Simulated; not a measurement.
MoN4Si2:
```
CELL_PARAMETERS angstrom
      2.88766     0.00000     0.00000
     -1.44383     2.50079     0.00000
      0.00000     0.00000    40.00000
ATOMIC_POSITIONS crystal
  N  0.33333 0.66667 0.41321
  Si 0.66667 0.33333 0.42560
  N  0.66667 0.33333 0.46893
  Mo 0.00000 0.00000 0.50000
  N  0.66667 0.33333 0.53107
  Si 0.66667 0.33333 0.57440
  N  0.33333 0.66667 0.58679
```
The layer is periodic in x and y and isolated along z.

Relaxed with r²SCAN+D4. Independent particles, no excitons; A = (ω/c) L ε₂ for a thin sheet at normal incidence, 0.1 eV broadening. This is the weak-absorption limit: it leaves out the sheet's own reflection and screening of the light, so it overstates the strong peaks.

Question: Tabulate the absorbance from r²SCAN+D4 (plane waves, PAW).

Answer: 

```
E (eV)  A xx (%)
------  --------
0.2          0.0
0.4          0.0
0.6          0.0
0.8          0.0
1.0          0.0
1.2          0.0
1.4          0.0
1.6          0.0
1.8          0.0
2.0          0.0
2.2          1.2
2.4          5.1
2.6          5.1
2.8          5.1
3.0         11.9
3.2         13.4
3.4         12.8
3.6         13.4
3.8         14.8
4.0         17.8
4.2         28.3
4.4         26.4
4.6          8.9
4.8          6.3
5.0          4.6
5.2          2.4
5.4          6.8
5.6         11.5
5.8         15.8
6.0         18.3
6.2         27.5
6.4         27.1
6.6         27.3
6.8         31.3
7.0         18.2
7.2         23.5
7.4         45.2
7.6         24.1
7.8         17.9
8.0         15.5
```

Space group P-6m2 (MA2Z4 (prismatic core, outer Z over the empty site)-type). The layer was typed in or built on a layer type; whether it exists free-standing was not checked. Symmetry was held in the r²SCAN+D4 relaxation; whether a distortion lowers the energy is not shown. No spin polarisation was allowed.

Potentials: the later of the program's two PAW sets.
